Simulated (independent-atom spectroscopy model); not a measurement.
X-ray reflectivity of Cr / WSe₂ / Ta / GaN

Calculated: specular X-ray reflectivity by Parratt recursion with Névot-Croce roughness and Henke factors; no beam divergence or background; θ is the grazing angle of incidence, not 2θ. Photon energy 17479.3 eV; layers from the top.

```csv
layer,density (g/cm³),thickness (nm),roughness of its top (nm)
Cr,6.17,6.14,0.35
WSe₂,8.26,21.1,0.16
Ta,16.65,8.64,0.17
GaN,6.15,substrate,0.66
```

(θ (°), log₁₀ R): (0.060, -0.01), (0.070, -0.01), (0.080, -0.01), (0.090, -0.02), (0.100, -0.02), (0.110, -0.02), (0.120, -0.03), (0.130, -0.04), (0.140, -0.05), (0.150, -0.06), (0.160, -0.10), (0.170, -0.19), (0.180, -0.60), (0.190, -0.91), (0.200, -0.55), (0.210, -0.93), (0.220, -1.15), (0.230, -0.71), (0.240, -0.71), (0.250, -1.01), (0.260, -1.23), (0.270, -1.03), (0.280, -1.03), (0.290, -1.32), (0.300, -2.09), (0.310, -2.52), (0.320, -1.99), (0.330, -2.00), (0.340, -2.12), (0.350, -2.04), (0.360, -1.98), (0.370, -2.20), (0.380, -3.02), (0.390, -2.80), (0.400, -2.08), (0.410, -1.86), (0.420, -1.90), (0.430, -2.18), (0.440, -2.78), (0.450, -2.95), (0.460, -2.48), (0.470, -2.33), (0.480, -2.42), (0.490, -2.76), (0.500, -3.49), (0.510, -5.41), (0.520, -3.83), (0.530, -3.59), (0.540, -3.39), (0.550, -3.14), (0.560, -3.02), (0.570, -3.11), (0.580, -3.51), (0.590, -3.95), (0.600, -3.28), (0.610, -2.90), (0.620, -2.78), (0.630, -2.86), (0.640, -3.18), (0.650, -3.86)

The reflectivity stays below one half from 0.18° on. Away from its ends the grid shows 9 minima deeper than 0.02 in log₁₀ R, and log₁₀ R is -3.9 at 0.65°.
